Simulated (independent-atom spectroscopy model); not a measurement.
Model calculation of the specular X-ray reflectivity by Parratt recursion with Névot-Croce roughness and Henke factors; no beam divergence or background; θ is the grazing angle of incidence, not 2θ. Photon energy 8047.8 eV (λ = 1.5406 Å).

Problem. A film of Ti lies on Si (density 2.33 g/cm³, roughness 0.66 nm). What thickness, density and surface roughness give this curve?

(θ (°), log₁₀ R): (0.100, -0.03), (0.150, -0.04), (0.200, -0.07), (0.250, -0.16), (0.300, -0.36), (0.350, -0.80), (0.400, -1.61), (0.450, -2.02), (0.500, -1.81), (0.550, -1.88), (0.600, -2.19), (0.650, -2.72), (0.700, -3.02), (0.750, -2.78), (0.800, -2.70), (0.850, -2.83), (0.900, -3.15), (0.950, -3.58), (1.000, -3.63), (1.050, -3.43), (1.100, -3.38), (1.150, -3.51), (1.200, -3.80), (1.250, -4.13), (1.300, -4.13), (1.350, -3.98), (1.400, -3.95), (1.450, -4.07), (1.500, -4.31), (1.550, -4.57), (1.600, -4.58), (1.650, -4.48), (1.700, -4.46), (1.750, -4.56), (1.800, -4.76), (1.850, -4.96), (1.900, -5.00), (1.950, -4.94), (2.000, -4.93), (2.050, -5.02), (2.100, -5.18), (2.150, -5.34), (2.200, -5.39), (2.250, -5.37), (2.300, -5.38), (2.350, -5.46), (2.400, -5.59), (2.450, -5.72), (2.500, -5.78), (2.550, -5.79)

Solution. The curve was made with thickness 14.4 nm, density 4.51 g/cm³ and roughness 0.39 nm. In a fit the fringe spacing fixes the thickness, the fringe contrast, and the critical angle where the film's is the higher one, the density, and the decay at high angle the roughness. Three successive clear minima on this grid, from 1.6° to 2.2°, give λ/(2Δsin θ) ≈ 15 nm without a refraction correction.
